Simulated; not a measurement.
Monolayer Pd (flat triangular-type, P6/mmm in the vacuum cell, 1 atoms) under equal strain ε along x and y, atoms relaxed, DFT-PBE with PAW potentials. Strained cells keep size and symmetry, so buckling is not allowed; words on stability below refer to the unstrained layer.

```json
[
 {"ε (%)": "-4", "tension xx (N/m)": "-7.18"},
 {"ε (%)": "-2", "tension xx (N/m)": "?"},
 {"ε (%)": "0", "tension xx (N/m)": "0.00"},
 {"ε (%)": "2", "tension xx (N/m)": "2.25"},
 {"ε (%)": "4", "tension xx (N/m)": "3.88"}
]
```

Question: Fit the shown tensions and predict the withheld one.

Answer: A parabola gives σ = -0.04 + 137.9ε + (-1008)ε² N/m, whose slope estimates C11 + C12. At ε = -0.02 that is -3.20 N/m. The run itself gave -3.07 N/m.

The layer was typed in or built on a layer type; whether it exists free-standing was not checked. It is flat by the symmetry kept. The cell was relaxed with PBE under the symmetry of its start; its stability against distortions is not shown here. All the runs shown, strained and unstrained, are without spin polarisation, so magnetism under strain was not tested.

Potentials: the later of the program's two PAW sets.
